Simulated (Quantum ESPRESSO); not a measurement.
Field gradients of NaLi(BH4)2 from the PAW reconstruction of the field gradient on a scalar-relativistic PBE ground state (a modified build of Quantum ESPRESSO, JTH datasets). The input of pw.x:

```
&CONTROL
  calculation = 'scf'
  prefix = 'x'
  pseudo_dir = './pseudo'
  outdir = './out'
  tprnfor = .true.
/
&SYSTEM
  ibrav = 0
  nat = 12
  ntyp = 4
  ecutwfc = 60
  ecutrho = 240
  occupations = 'fixed'
  nbnd = 17
/
&ELECTRONS
  conv_thr = 1e-11
/
ATOMIC_SPECIES
Na 22.990 Na.GGA_PBE-JTH.UPF
Li 6.940 Li.GGA_PBE-JTH.UPF
B 10.810 B.GGA_PBE-JTH.UPF
H 1.008 H.GGA_PBE-JTH.UPF
CELL_PARAMETERS angstrom
    4.395875888047     0.000000000000     0.000000000000
   -2.197937944023     3.806940190932     0.000000000000
    0.000000000000     0.000000000000     6.588657523000
ATOMIC_POSITIONS crystal
Na     0.333333333300     0.666666666700    -0.041137088600
Li     0.666666666633     0.333333333367     0.443523837500
B      0.333333333300     0.666666666700     0.550781304400
B      0.666666666633     0.333333333367     0.085700999700
H      0.333333333300     0.666666666700     0.366607420300
H      0.666666666633     0.333333333367     0.900105131700
H      0.181407363550     0.362814727200     0.613155100500
H      0.817844405400     0.182155594600     0.148297697900
H      0.637185272800     0.818592636450     0.613155100500
H      0.817844405400     0.635688810900     0.148297697900
H      0.181407363550     0.818592636450     0.613155100500
H      0.364311189100     0.182155594600     0.148297697900
K_POINTS automatic
6 6 4 0 0 0
```
The cell was made here from a computed Materials Project entry: one of 2 Li replaced by Na, cell and atoms relaxed (PBE without dispersion, pw.x of Quantum ESPRESSO, symmetry kept). The parent is LiBH4 in P6₃mc; whether this form has been observed was not checked. The swapped cell is a model, not a known phase. Stability against distortions was not tested.

Vzz is the sum of three terms, each taken along its main axis: the smooth valence density, the ions (nucleus and frozen core) with the augmentation charges of all other spheres, and the all-electron minus smooth density in the atom's own sphere. The split hangs on the datasets.  Cores are frozen. Against all-electron runs on small test molecules, this scheme's |Vzz| missed by +19 % on B, −3 to +1 % on H.

```json
[
 {"site": "B1 (atom 3)", "smooth valence density": "-0.082", "ions and other spheres": "0.071", "own sphere": "…", "Vzz (a.u.)": "…"},
 {"site": "H1 (atom 5)", "smooth valence density": "-0.383", "ions and other spheres": "0.578", "own sphere": "…", "Vzz (a.u.)": "…"},
 {"site": "H2 (atom 6)", "smooth valence density": "-0.259", "ions and other spheres": "0.438", "own sphere": "…", "Vzz (a.u.)": "…"},
 {"site": "H3 (atoms 7, 9, 11)", "smooth valence density": "-0.286", "ions and other spheres": "0.461", "own sphere": "…", "Vzz (a.u.)": "…"},
 {"site": "H4 (atoms 8, 10, 12)", "smooth valence density": "-0.272", "ions and other spheres": "0.447", "own sphere": "…", "Vzz (a.u.)": "…"}
]
```

### Question
What belongs in the gaps?

### Answer

- B1 (atom 3), own sphere: -0.011
- B1 (atom 3), Vzz (a.u.): -0.022
- H1 (atom 5), own sphere: -0.001
- H1 (atom 5), Vzz (a.u.): 0.194
- H2 (atom 6), own sphere: -0.001
- H2 (atom 6), Vzz (a.u.): 0.179
- H3 (atoms 7, 9, 11), own sphere: -0.001
- H3 (atoms 7, 9, 11), Vzz (a.u.): 0.174
- H4 (atoms 8, 10, 12), own sphere: -0.001
- H4 (atoms 8, 10, 12), Vzz (a.u.): 0.174
